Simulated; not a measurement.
TiRu (CsCl type), relaxed with PBE (plane waves, PAW): a = b = c = 3.081 Å, α = β = γ = 90.00°.

```
Property        Value
--------------  -----
ΔH_f (eV/atom)  -0.75
```

The same phase is relaxed and computed with r²SCAN in the same code. What are the cell and these values now?

a = 3.066 Å, b = 3.066 Å, c = 3.066 Å, α = 90.00°, β = 90.00°, γ = 90.00°.

* **ΔH_f (eV/atom)**: -0.84

Standing as an ambient phase not checked: TiRu, CsCl type. All cells were relaxed under the symmetry of their starts (and spin orders); stability against distortions was not tested throughout. Rows with no word on spin ran without spin polarisation. Spin–orbit coupling is left out wherever it is not named.

Potentials: the later of the program's two PAW sets.

The program is a plane-wave DFT code.

Formation energies count from the lowest solids of the elements computed at the same level, not from gases.
